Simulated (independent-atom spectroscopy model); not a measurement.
Model calculation of the angle-resolved photoelectron peak ratio of a uniform film on a substrate, with effective attenuation lengths from TPP-2M inelastic mean free paths (nominal band gaps) corrected for elastic scattering by the single-scattering albedo, Dirac-Hartree-Slater cross sections, magic-angle geometry in the dipole approximation. Angles are from the surface normal. Film NbN (7.8 g/cm³) on Si (2.33 g/cm³), photon energy 1486.7 eV, peaks Nb 3p3/2 (film) and Si 2s (substrate).

Attenuation lengths: 1.51 nm for the film peak in the film, 1.74 nm for the substrate peak in the film and 2.75 nm in the substrate.

Problem. The model is R = R∞·[1 − exp(−d/(L_f cos θ))]/exp(−d/(L_s cos θ)), with L_f and L_s the lengths of the film and substrate peaks in the film, and R∞ = 2.808 the ratio of the two bulk signals. How thick is the film?

| emission angle (°) | film/substrate ratio |
| --- | --- |
| 0 | 3.42 |
| 10 | 3.50 |
| 20 | 3.73 |
| 30 | 4.19 |
| 40 | 5.03 |
| 45 | 5.68 |
| 50 | 6.62 |
| 55 | 8.02 |

Solution. d = 1.3 nm. At normal emission 1 − exp(−d/L_f) = 0.578 and exp(−d/L_s) = 0.474, which gives R ≈ 3.42.
